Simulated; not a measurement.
NiTe$_{2}$:
```
NiTe2
1.0
    3.88514     0.00000     0.00000
   -1.94257     3.36463     0.00000
    0.00000     0.00000     5.35512
Ni Te
1 2
Direct
  0.00000   0.00000   0.00000
  0.33333   0.66667   0.24478
  0.66667   0.33333   0.75522
```

Relaxed with PBE. Special points in fractions of this cell's reciprocal vectors: Γ (0.000, 0.000, 0.000); M (0.500, 0.000, 0.000); K (0.333, 0.333, 0.000); A (0.000, 0.000, 0.500); L (0.500, 0.000, 0.500); H (0.333, 0.333, 0.500).

List the band energies nearest the Fermi level at these points for PBE in a plane-wave PAW code.

In eV from the Fermi level; about four levels below and three above (degenerate sets whole), none deeper than 8.9 eV; points with the same levels are listed once.

```json
[
 {"k": "Γ", "below": "-3.58 -3.58 -2.12 -2.12 -1.65", "above": "0.22 0.22 0.94 0.94"},
 {"k": "M", "below": "-2.85 -1.97 -1.93 -1.76", "above": "0.02 1.90 3.23"},
 {"k": "K", "below": "-1.45 -1.45 -0.38 -0.38", "above": "3.19 7.39 8.13 8.13"},
 {"k": "A", "below": "-1.74 -0.84 -0.25 -0.25", "above": "1.57 1.57 4.56"},
 {"k": "L", "below": "-1.98 -1.98 -1.90 -0.49", "above": "0.49 1.04 4.23"},
 {"k": "H", "below": "-2.49 -2.49 -1.98 -1.71 -1.71", "above": "1.95 1.95 6.70 6.70"}
]
```

Space group P-3m1 (CdI2 type). The workflow started from an entry of the Crystallography Open Database (COD). Its standing as an ambient phase is unchecked. The cell was relaxed with PBE under the symmetry of its start; its stability against distortions is not shown here. The workflow began spin-polarised and lost its moments. A crystal of weakly bound layers computed without a dispersion correction: the cell and the soft elastic constants depend strongly on that. Scalar-relativistic: spin–orbit coupling is off unless named, which matters more the heavier the elements.

Potentials: the later of the program's two PAW sets.
